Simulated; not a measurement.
A relaxed cell of P (Pm-3m (No. 221)), relaxed on a k-mesh at least as fine as the one used below. All values below come from PBE (plane waves to 420 eV, PAW, scalar-relativistic). Γ-centred k-mesh 13×13×13 on the run's cell (coarser than for final values), Fermi–Dirac smearing 0.05 eV.

```
CELL_PARAMETERS angstrom
      4.89880     0.00000     0.00000
      2.44940     2.44940     0.00000
      2.44940     0.00000     2.44940
ATOMIC_POSITIONS crystal
  P  0.00000 0.00000 0.00000
  P  0.50000 0.00000 0.00000
```

The atoms are displaced along an unstable phonon of this cell by (Å):

```
atom     ux     uy      uz
----  -----  -----  ------
P1    0.000  0.000  -0.150
P2    0.000  0.000   0.150
```

Task: What forces (eV/Å) and pressure result?

Result: 
```csv
atom,Fx,Fy,Fz
P1,0.00,0.00,1.06
P2,0.00,0.00,-1.06
```

Pressure +7.2 GPa.

The undisplaced cell is probably no minimum: from this displacement the run went on to I4/mmm (No. 139), 0.02 eV/atom below it.

No spin polarisation in the result. The relaxed primitive cell holds an odd number of electrons. A magnetic state may lie lower.

The relaxed structure has the type that P is known to take under pressure; here it was relaxed at zero pressure, from a generated start.
